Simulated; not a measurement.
Problem. A sheet of Ge$_{4}$H (diamond (111) sheet of 4 bilayers, P-3m1 in the vacuum cell, 10 atoms) is relaxed with PBE in a plane-wave PAW code. What in-plane lattice and thickness result?

Solution. a = 4.069 Å; 13.81 Å between the outermost nuclei.

Band gap: 0.26 eV (direct). Valence-band maximum: at Γ. Conduction-band minimum: at Γ. Electron affinity (Kohn–Sham): 4.17 eV. Electron effective mass, in the valley at Γ: 0.068 mₑ. Hole effective mass, in the valley at Γ: band 1: 0.69 mₑ; band 2: 0.022 mₑ. Electron effective mass with spin–orbit coupling, in the valley at Γ: 0.068 mₑ. HSE06 gap on the PBE cell: 0.87 eV. HSE06 ionisation potential: 4.72 eV.

The layer was typed in or built on a layer type; whether it exists free-standing was not checked. The PBE relaxation kept the symmetry of its start; its stability against distortions is not shown here. Scalar-relativistic: spin–orbit coupling is off unless named, which matters more the heavier the elements.

Potentials: the later of the program's two PAW sets.
